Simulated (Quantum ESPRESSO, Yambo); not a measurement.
A free-standing MoS$_{2}$ monolayer (symmetry P-6m2, slab cell 16.1 Å high) has a direct PBE gap at K (norm-conserving PBE (Quantum ESPRESSO, 80 Ry, scalar-relativistic)). One step of 0.0949 1/Å from K towards Γ, the lowest conduction band rises by 0.0709 eV and the highest valence band falls by 0.0611 eV. Yambo's RPA (24×24×1 mesh) gives an in-plane polarisability α = 6.90 Å.

**Question.** Estimate the masses and the exciton binding energy from the screened two-dimensional hydrogen model, E_b = 8μ/(1 + √(1 + 32παμ/3))² in atomic units.

**Answer.** With ΔE = ħ²k²/2m and ħ²/2m0 = 3.810 eV Å²: m_e = 3.810 × 0.0949² / 0.0709 = 0.484 m0, m_h = 0.562 m0, so μ = m_e m_h/(m_e + m_h) = 0.260 m0. α = 13.0 bohr, 32παμ/3 = 113.6, and E_b = 0.0152 Ha = 0.41 eV. One finite step overestimates masses where bands are non-parabolic, and one direction stands for all. Convergence of the RPA response with its 24×24×1 mesh was not tested. Spin-orbit splittings are left out.

Geometry relaxed with PBE+D3(BJ); primitive cell a = 3.154 Å, b = 3.154 Å, c = 16.100 Å, α = 90.00°, β = 90.00°, γ = 120.00°.
